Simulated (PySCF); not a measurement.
## F4Sb+ (SMILES [F][Sb+]([F])([F])[F]): properties at several levels of theory

**Molecular properties.** Highest occupied level: -17.43 eV (PBE/def2-TZVP, PySCF) [1]. Highest occupied level: -22.20 eV (ωB97X/def2-TZVP, PySCF) [2]. Highest occupied level: -22.21 eV (ωB97X/def2-TZVP, PySCF) [1]. Mean static polarisability: 32.6 bohr³ (PBE/def2-TZVP, PySCF) [1]. Mean static polarisability: 30.8 bohr³ (ωB97X/def2-TZVP, PySCF) [2]. Mean static polarisability: 30.7 bohr³ (ωB97X/def2-TZVP, PySCF) [1]. Orbital gap: 4.35 eV (PBE/def2-TZVP, PySCF) [1]. Orbital gap: 12.25 eV (ωB97X/def2-TZVP, PySCF) [2]. Orbital gap: 12.29 eV (ωB97X/def2-TZVP, PySCF) [1].

[1] gas phase, geometry r2SCAN-D4/def2-SVP. [2] gas phase, geometry B3LYP-D3(BJ)/def2-SVP.

Each value carries the errors of the level beside it; levels differ from row to row.
